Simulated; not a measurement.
## MoS2 with oxygen replacing S: field gradients at two levels of theory

Cell: a supercell of MoS2 (space group P6_3/mmc) built from a COD entry, with the ions relaxed around the defect (PBE).

```cif
data_Mo8S15O
_symmetry_space_group_name_H-M 'P3m1'
_symmetry_Int_Tables_number 156
_cell_length_a 6.3380
_cell_length_b 6.3380
_cell_length_c 12.3240
_cell_angle_alpha 90.000
_cell_angle_beta 90.000
_cell_angle_gamma 120.000
loop_
_atom_site_label
_atom_site_type_symbol
_atom_site_symmetry_multiplicity
_atom_site_Wyckoff_symbol
_atom_site_fract_x
_atom_site_fract_y
_atom_site_fract_z
Mo1 Mo 1 a 0.0000 0.0000 0.2497
Mo2 Mo 3 d 0.0001 0.5000 0.2502
Mo5 Mo 3 d 0.1613 0.8387 0.7469
Mo8 Mo 1 c 0.6667 0.3333 0.7462
O O 1 a 0.0000 0.0000 0.6577
S10 S 3 d 0.0004 0.5002 0.6197
S13 S 3 d 0.1669 0.8331 0.1233
S16 S 1 c 0.6667 0.3333 0.1234
S17 S 1 a 0.0000 0.0000 0.8800
S18 S 3 d 0.0041 0.5021 0.8716
S21 S 3 d 0.1662 0.8338 0.3769
S24 S 1 c 0.6667 0.3333 0.3769
```

One atom of each set is listed.

First run. Level of theory: DFT, PBE, plane waves and PAW, scalar-relativistic, 420 eV cutoff, Γ-centred 4×4×2 k-points, Fermi–Dirac smearing 0.01 eV.

```tsv
site	V_zz (10²¹ V/m²)	η
Mo1	-7.64	0.00
Mo2	-7.58	0.00
Mo5	-7.01	0.06
Mo8	-7.40	0.00
O	-5.45	0.00
S10	-4.72	0.42
S13	-5.30	0.00
S16	-5.32	0.00
S17	-6.05	0.00
S18	-6.06	0.21
S21	-5.44	0.01
S24	-5.16	0.00
```

Second run. The same atoms and settings, except that the functional is r2SCAN and the cutoff is 500 eV.

Problem. What does the second run give?

Solution. 

```
site   V_zz     η  change of V_zz
 Mo1  -7.73  0.00           -0.09
 Mo2  -7.67  0.00           -0.09
 Mo5  -7.09  0.00           -0.08
 Mo8  -7.45  0.00           -0.05
   O  -5.71  0.00           -0.26
 S10  -4.89  0.37           -0.17
 S13  -5.37  0.00           -0.07
 S16  -5.39  0.00           -0.07
 S17  -6.14  0.00           -0.09
 S18  -6.16  0.22           -0.10
 S21  -5.49  0.01           -0.05
 S24  -5.26  0.00           -0.10
```

The largest change of V_zz is on O, from -5.45 to -5.71. In per cent, |V_zz| changes by +1 on Mo, +5 on O, +1 to +4 on S (all sites that start above 0.5).

The defect repeats with the cell of 24 atoms, so it feels its images: sites between two images don't show the values beside a lone defect, and zeros or small values of η there can come from the images' arrangement. Mo and S carry a gradient in the pure host already, so the values there aren't the defect's effect alone. The relaxation keeps the site symmetry 3m of the start, so the impurity can move only along its axis; a start off the site could end lower. Without spin–orbit coupling (the program notes it for Mo) the gradients can shift by some per cent, and by up to a factor of two, as the program warns.

Of two timed runs behind this (inputs of 24 atoms), the shorter took 2.2 min of wall time and the longer 2.8 min, on one thread of Arm Neoverse V2. Launch command: `dft run input.yaml --threads 1 --pin off --max-ram 3072MiB --backend cpu --events-out ev --progress --plain --runs-dir out`. The machines were shared, and the program was a development build.
